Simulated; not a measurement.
The cell whose phonons are given is a generated cell of P: the first start was made by placing the elements on the sites of a structure type, and the end was not matched to a known phase here, so it may be hypothetical. Known forms of P include space group No. 64.

Phonons of a relaxed structure of P by density-functional perturbation theory (low response-accuracy setting, no LO–TO term) at Γ and zone-boundary points with q components 0 or ½ of the primitive reciprocal vectors. Calculation: r2SCAN (plane waves to 500 eV, PAW, scalar-relativistic). Γ-centred k-mesh 20×20×20, Fermi–Dirac smearing 0.05 eV. The values are rounded to 5 cm⁻¹; in metals and narrow-gap cells they move by 10 % and more with mesh and smearing.

```yaml
crystal:
  lattice:
    - [-1.74064, 1.74064, 2.47386]
    - [1.74064, -1.74064, 2.47386]
    - [1.74064, 1.74064, -2.47386]
  atoms:
    - { symbol: P, position: [0.77238, 0.77238, 0.00000] }
    - { symbol: P, position: [0.22762, 0.22762, 0.00000] }
```

Space group I4/mmm (No. 139).

**Question.** Are there soft modes? Where, and how strong?

**Answer.** It is dynamically unstable: imaginary modes at Γ (245i cm⁻¹).

**Question.** Give the phonon wavenumbers.

**Answer.** 
| q | wavenumbers (cm⁻¹; i marks imaginary) |
|---|---|
| Γ | 245i (×2), 0 (×3), 325 |
| N (½, 0, 0) | 215, 235, 275, 305, 310, 425 |
| X (½, ½, 0) | 80, 195, 210, 230, 250, 335 |
| M (½, ½, ½) | 150 (×2), 175 (×2), 285, 350 |

**Question.** The atoms are displaced along the most unstable mode at Γ (one member of a degenerate set) (largest move 0.15 Å) and cell and atoms are relaxed. What results?

**Answer.** The pattern moves P by 1.00 (largest amplitude of each element, relative to the largest of all) and lowers the symmetry to C2/m (No. 12) in a cell of 2 atoms. On relaxation it does not go back: it reaches R-3m (No. 166), AFLOW prototype A_hR2_166_c (A7, as in As), 0.05 eV/atom below the parent; volume +7.2 %.

```cif
data_P6
_chemical_formula_sum 'P6'
_space_group_name_H-M_alt 'R-3m :H'
_space_group_IT_number 166
_space_group_name_Hall '-R 3 2"'
_cell_length_a 3.46590
_cell_length_b 3.46590
_cell_length_c 9.27034
_cell_angle_alpha 90.000
_cell_angle_beta 90.000
_cell_angle_gamma 120.000
loop_
_atom_site_label
_atom_site_type_symbol
_atom_site_symmetry_multiplicity
_atom_site_Wyckoff_symbol
_atom_site_fract_x
_atom_site_fract_y
_atom_site_fract_z
_atom_site_occupancy
P1 P 6 c 0.00000 0.00000 0.27198 1
```
(The calculation used a cell of 2 atoms; values per cell refer to that cell.)

No spin polarisation in the result.
